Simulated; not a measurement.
Starting cell, YPd2Si2 (space group I4/mmm):

```
YPd2Si2
1.0
   -2.07704     2.07704     4.98975
    2.07704    -2.07704     4.98975
    2.07704     2.07704    -4.98975
Y Si Pd
1 2 2
Direct
  0.00000   0.00000   0.00000
  0.61681   0.61681   0.00000
  0.38319   0.38319   0.00000
  0.75000   0.25000   0.50000
  0.25000   0.75000   0.50000
```

Scan: atom 3 (Si, nearest neighbour Si at 2.331 Å; its periodic images, 4.2 Å or more away, move with it) is displaced along Cartesian [110], direction (0.707, 0.707, 0.000) in Cartesian axes, by s. The other atoms stay.

Method: PBE (plane waves to 420 eV, PAW, scalar-relativistic). k mesh 13×13×13 (Γ-centred), Fermi-Dirac smearing 0.05 eV. E stands for the smeared free energy. With partly filled bands, energies and forces of such displacements shift with the k mesh and the smearing. YPd2Si2 is run without spin polarisation. YPd2Si2 was relaxed with its symmetry unable to fall. ΔE is measured from the undisplaced structure. The last digit holds for this mesh only.

| s (Å) | ΔE (meV/cell) |
|---|---|
| -0.230 | 197.0 |
| -0.184 | 125.8 |
| -0.138 | 70.6 |
| -0.092 | 31.3 |
| -0.046 | 7.8 |
| 0.000 | 0.0 |
| 0.046 | 7.8 |
| 0.092 | 31.3 |
| 0.138 | 70.6 |
| 0.184 | 125.8 |
| 0.230 | 197.0 |

**Question.** What force constant k = d²E/ds² at s = 0 does the table give?

**Answer.** 7.4 eV/Å². It is the second difference of the nearest points, corrected with the next pair.

**Question.** With k = 7.40 eV/Å² from the forces, is the well harmonic out to s = 0.230 Å?

**Answer.** ½ks² = 196 meV/cell against the computed 197 meV/cell, so the well is close to harmonic there.

(A displaced cell: forces are minus the slopes of the energy, force constants its curvatures, and phonons follow from these.)
